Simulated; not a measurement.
MoSe₂:
```
CELL_PARAMETERS angstrom
      3.28783     0.00000     0.00000
     -1.64392     2.84734     0.00000
      0.00000     0.00000     7.30819
ATOMIC_POSITIONS crystal
  Mo 0.00000 0.00000 0.00000
  Se 0.33333 0.66667 0.23525
  Se 0.66667 0.33333 0.76475
```

Relaxed with PBE. Special points in fractions of this cell's reciprocal vectors: Γ (0.000, 0.000, 0.000); M (0.500, 0.000, 0.000); K (0.333, 0.333, 0.000); A (0.000, 0.000, 0.500); L (0.500, 0.000, 0.500); H (0.333, 0.333, 0.500).

List the band energies nearest the Fermi level at these points for PBE (plane waves, PAW).

In eV from the Fermi level; about four levels below and three above (degenerate sets whole), none deeper than 8.9 eV; points with the same levels are listed once.

```csv
k,below,above
Γ,-2.41 -1.54 -0.80 -0.80,0.47 0.47 3.17 3.17
M,-3.45 -2.94 -2.06 -1.21,0.95 1.38 3.16
K,-5.31 -5.31 -3.74 -3.70 -3.70,0.39 0.39 0.79
A,-3.11 -3.11 -0.92 -0.80 -0.80,0.44 0.44 3.22 3.22
L,-3.47 -2.54 -2.23 -1.14,0.95 1.46 3.02
H,-5.26 -3.88 -3.69 -3.69,0.15 0.15 0.81
```

Space group P-3m1 (CdI2 type). A made-up cell: these elements were put on the sites of a structure type; the Crystallography Open Database copy checked does not list it. It is not the phase usual at ambient conditions (space group No. 194). The cell was relaxed with PBE under the symmetry of its start; whether a distortion lowers the energy is not shown. No spin polarisation was allowed. A crystal of weakly bound layers computed without a dispersion correction: the cell and the soft elastic constants depend strongly on that. Scalar-relativistic: spin–orbit coupling is off unless named, which matters more the heavier the elements.

Potentials: the later of the program's two PAW sets.
